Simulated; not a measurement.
**Settings compared: Na₂PtCl₆**

The command:

```bash
dft run input.yaml --threads 1 --pin off --max-ram 2560MiB --backend cpu --events-out ev --progress --plain --runs-dir out
```

The input file (plane waves):

```yaml
crystal:
  lattice:
    - [0.0, 4.768521, 4.768521]
    - [4.768521, 0.0, 4.768521]
    - [4.768521, 4.768521, 0.0]
  atoms:
    - { symbol: Pt, position: [0.0, 0.0, 0.0] }
    - { symbol: Na, position: [0.25, 0.25, 0.25] }
    - { symbol: Na, position: [0.75, 0.75, 0.75] }
    - { symbol: Cl, position: [0.765, 0.235, 0.235] }
    - { symbol: Cl, position: [0.235, 0.765, 0.235] }
    - { symbol: Cl, position: [0.235, 0.765, 0.765] }
    - { symbol: Cl, position: [0.765, 0.235, 0.765] }
    - { symbol: Cl, position: [0.235, 0.235, 0.765] }
    - { symbol: Cl, position: [0.765, 0.765, 0.235] }
  symmetry: { tolerance: 0.0003 }
kpoints:
  mp_grid: { grid: [3, 3, 3], shift: [0, 0, 0] }
magnetization:
  spin_polarized: false
scf:
  occupations: { method: methfessel_paxton, width: 0.0906 }
hamiltonian:
  pseudopotentials: { kind: paw }
  xc: pbe
basis:
  ecutwfc: 420
output:
  forces: true
  stress: true
  eigenvalues: true
```

Origin of the cell: a known structure type with other elements, at an estimated volume, so it need not be a known compound.

Output of this run (shortened):

```
Pseudopotentials: kind: paw
Pseudopotential: Pt, paw, valence charge 18, recommended cutoff 420 eV (normal), Pt.paw
Pseudopotential: Na, paw, valence charge 9, recommended cutoff 420 eV (normal), Na.paw
Pseudopotential: Cl, paw, valence charge 7, recommended cutoff 420 eV (normal), Cl.paw
Functional definition: PBE
  exchange = pbe_x(kappa = kappa, mu = beta*pi^2/3)
  correlation = pbe_c(beta = beta)
Crystal: 9 atoms, lattice volume = 216.861 Å³
Basis set: ecut = 420 eV, 4279 PW (Γ), exchange–correlation on 96×96×96 points (8 copies of the dense FFT grid, shifted against one another)
Bands: 48, of which v1, the nominal top of the filled ones, is band 39 counted from 1 (38 counted from 0)
Symmetry: 48 space group operations
Space group: Fm-3m (ITA 225), of the structure as read, at distance tolerance 1.8e-3 Å
[… 7 lines left out …]
Initial density: superposition of atomic densities (neutral atoms: chi_scale 0, normalization atom), corrected by the library's trained network
Functional: x = pbe(κ = 0.804, μ = 0.219515), c = pbe(β = 0.066725)
SCF iter   1: F=—  HF=-21981.717177 eV  Δρ=1.08e-3  dr2=2.06e-3  defer=2
SCF iter   2: F=—  HF=-21981.716734 eV  S|Δr|=    0.00e0  Δρ=5.44e-4  dr2=5.20e-4  defer=2
SCF iter   3: F=—  HF=-21981.717004 eV  S|Δr|=    0.00e0  Δρ=2.08e-4  dr2=1.51e-4
SCF iter   4: F=—  HF=-21981.717011 eV  S|Δr|=    0.00e0  Δρ=7.90e-5  dr2=1.88e-5
SCF iter   5: F=—  HF=-21981.716837 eV  S|Δr|=    0.00e0  Δρ=2.27e-5  dr2=2.65e-6
SCF iter   6: F=—  HF=-21981.716837 eV  S|Δr|=    0.00e0  Δρ=1.00e-5  dr2=2.42e-7
SCF iter   7: F=-21981.716837 eV  HF=-21981.716837 eV  S|Δr|=    0.00e0  Δρ=3.08e-6  dr2=1.37e-8
SCF 1 converged in 7 iterations: F = -21981.716837 eV  dr2 = 1.37e-8
SCF converged after 7 iterations
Stability not checked: this state was not tested for a lower state beside it, because cold or Methfessel-Paxton smearing, or corrected tetrahedra, fill the levels in a way that the test cannot read (fill_not_monotonic; […]
Free energy (F): -21981.716837 eV
Harris-Foulkes:  -21981.716837 eV  (|F-HF|=7.58e-9)
Internal energy: -21981.716837 eV  (E = F + TS)
E sigma→0 (E₀):  -21981.716837 eV
Fermi energy:    4.186208 eV
--- Per-component energies (eV) ---
  E_band       = -1021.427517
  E_kinetic    = 1853.034683
  E_local      = -8020.852322  (includes V_loc(G=0)·N_el)
  E_nonlocal   = 599.690459
  E_hartree    = 3017.024597
  E_xc         = -985.184749
  E_vxc        = -1138.770071  (∫ρ·V_xc dr)
  E_paw        = -13935.423906  (= ΣΔE_a)
  E_vpaw       = -348.576280  (= ΣTr[D̂ρ^β])
  E_aug_tail   = 0.000695  (compensation charges beyond the density's cutoff)
  E_ewald      = -4510.006293
  E_smearing   = 0.000000  (= −TS)
  Σ components = -21981.716837   (vs F -21981.716837, Δ=0.00e0)
--- Forces (eV/Å), atoms counted from 1 ---
  atom   1  Pt    -0.000000     0.000000    -0.000000
  atom   2  Na     0.000000     0.000000     0.000000
[… 2 lines left out …]
  atom   5  Cl     0.000000     1.668400    -0.000000
  atom   6  Cl    -1.668400     0.000000     0.000000
  atom   7  Cl    -0.000000    -1.668400    -0.000000
  atom   8  Cl     0.000000     0.000000     1.668400
  atom   9  Cl     0.000000     0.000000    -1.668400
  max |Σ_I F_I| component: 6.66e-16 eV/Å
--- Stress (GPa, compression-positive) ---
        5.838274       0.000000      -0.000000
        0.000000       5.838274      -0.000000
        0.000000      -0.000000       5.838274
  P = ⅓ Tr σ = 5.8383 GPa (58.383 kbar)
```

The same input was run again with these changes:

1. `kpoints.mp_grid.shift` [0, 0, 0] → [0.5, 0.5, 0.5]
2. `basis.ecutwfc` 420 → "29.4 Ry"
3. `scf.occupations.method` methfessel_paxton → fermi_dirac; `scf.occupations.width` 0.0906 → 0.025
4. `kpoints.mp_grid.grid` [3, 3, 3] → [2, 2, 2]; `scf.occupations.width` 0.0906 → default; `scf.occupations.method` methfessel_paxton → tetrahedron

| run | end | SCF iterations | P (GPa) | max force component (eV/Å) | gap on mesh (eV) | moment (μB) | ΔE(σ→0) (meV/atom) |
| --- | --- | --- | --- | --- | --- | --- | --- |
| base | converged | 7 | 5.84 | 1.668 | 2.51 | – | 0 |
| 1 | converged | 7 | 5.84 | 1.669 | 2.35 | – | -0.09 |
| 2 | converged | 7 | 5.84 | 1.669 | 2.51 | – | 0.12 |
| 3 | converged | 7 | 5.84 | 1.668 | 2.51 | – | 0.00 |
| 4 | converged | 7 | 5.89 | 1.648 | 2.09 | – | 3.38 |

Energies are compared only where functional, datasets, charge and starting cell are the same.

Not properties of the system: run 4 (too coarse or loose: `kpoints.mp_grid.grid` = [2, 2, 2]).

Caveats of the base run: no spin-orbit coupling, though heavy elements are present.

Run 1: the k mesh keeps only part of the crystal's symmetry.
Run 2: the cutoff lies below the datasets' advice.
Run 4: forces and stress under tetrahedra may miss the slope of the energy.

The base run ran for 3.1 s of wall time on 1 CPU thread(s) of a shared host, from the program's own first density.
